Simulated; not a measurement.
## Is this BiSbS stable against decomposition?

All numbers below come from DFT PBE, scalar-relativistic, plane waves, PAW. All cells share a 420 eV cutoff and Γ-centred k meshes spaced at most about 0.3 Å⁻¹ (about 0.25 or finer for metals, 2π included). No spin polarisation.

Energies over the elements count from the elements' standard structures at the same level, with no fitted energy shifts.

These are static total energies at zero pressure. No dispersion correction is applied, so the spacing and binding between layers, chains or molecules are poorly described (Bi2S3 Pnma). Spin–orbit coupling, which can matter for Bi and Sb, is left out. The reference form of S is held partly by dispersion forces, which this level lacks.

The competitors are the elements and 8 reference phases of this chemical system (from databases or known types: Bi2S, Bi2S3, Bi3Sb, Bi4S3, BiS2, BiSb, Sb2S3, SbS), relaxed at the same level; other known phases may be missing.

The candidate was reached from: ReBW type (Fmmm).

```
CELL_PARAMETERS angstrom
0.00000 4.19542 5.67687
3.59232 0.00000 5.67687
3.59232 4.19542 0.00000
ATOMIC_POSITIONS crystal
Sb 0.33447 0.66553 0.33447
Sb 0.66553 0.33447 0.66553
Bi 0.75000 0.75000 0.75000
Bi 0.25000 0.25000 0.25000
S 0.82198 0.82198 0.17802
S 0.17802 0.17802 0.82198
```

The lowest competing mixture at this composition:

```tsv
phase	space group	source	share of atoms	ΔE_f (eV/atom)
Sb	-	element	0.2222	-0.0015
Bi2S3	Pnma (No. 62)	Materials Project	0.5556	-0.362
BiSb	R3m (No. 160)	Materials Project	0.2222	-0.008
```

The lowest database cell of Sb (-0.0015) lies slightly below the reference, hence the non-zero entry.

**Question.** What are the hull's energy here, the candidate's formation energy and its margin?

**Answer.** The hull lies at -0.203 eV/atom, the weighted sum of the last column. The candidate has 0.089 eV/atom, which is 0.29 eV/atom above it. The candidate matches no cell in the subsets of the Crystallography Open Database and the Materials Project at hand. A phase this far over the hull is unlikely to be made. It holds Sb–Sb pairs (shortest 2.78 Å).
